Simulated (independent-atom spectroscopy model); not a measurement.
## X-ray fluorescence of YbMn₂Si₂

Material: YbMn₂Si₂, density 7.052 g/cm³ (from a DFT-relaxed cell). Calculated with the Sherman equation for a thick sample under monochromatic light: primary fluorescence only, ideal detector. Only a fixed set of main lines is modelled (Kα, Kβ; from Sc Lℓ, Lη, Lα, Lβ1-4,6,15, Lγ1-3; from Gd Mα and Mβ, which are rough), and Siegbahn partners within 80 eV are merged at their weighted mean. Lines under 1 keV or 0.3 % are left out.

Conditions: 20.216 keV photons, incidence 90°, take-off 30° from the surface.

| energy (keV) | assignment | relative intensity | depth (μm) |
| --- | --- | --- | --- |
| 1.521 | Yb Mα1,2 | 2.3 | 0.42 |
| 1.570 | Yb Mβ | 0.39 | 0.25 |
| 5.895 | Mn Kα1,2 | 84.9 | 3.1 |
| 6.490 | Mn Kβ1,3 | 14.3 | 3.9 |
| 6.545 | Yb Lℓ | 3.3 | 2.3 |
| 7.411 | Yb Lα1,2 | 100.0 | 3.1 |
| 7.580 | Yb Lη | 1.7 | 3.3 |
| 8.313 | Yb Lβ4 | 16.5 | 4.1 |
| 8.402 | Yb Lβ1 | 82.4 | 4.2 |
| 8.456 | Yb Lβ6 | 1.4 | 4.2 |
| 8.537 | Yb Lβ3 | 23.3 | 4.3 |
| 8.757 | Yb Lβ2,15 | 25.1 | 4.6 |
| 9.780 | Yb Lγ1 | 13.1 | 3.7 |
| 10.121 | Yb Lγ2,3 | 7.7 | 3.3 |

The depth is the 1/e sampling depth of each line in this geometry.

Question: How do the shares of the listed intensity compare with the atomic fractions?

Answer: Yb: 73.7 % of the intensity, 20.0 % of the atoms; Mn: 26.3 % of the intensity, 40.0 % of the atoms. Excitation, fluorescence yield and absorption in the matrix differ from line to line. No peak is listed for Si (not excited, outside the range or under the cut).
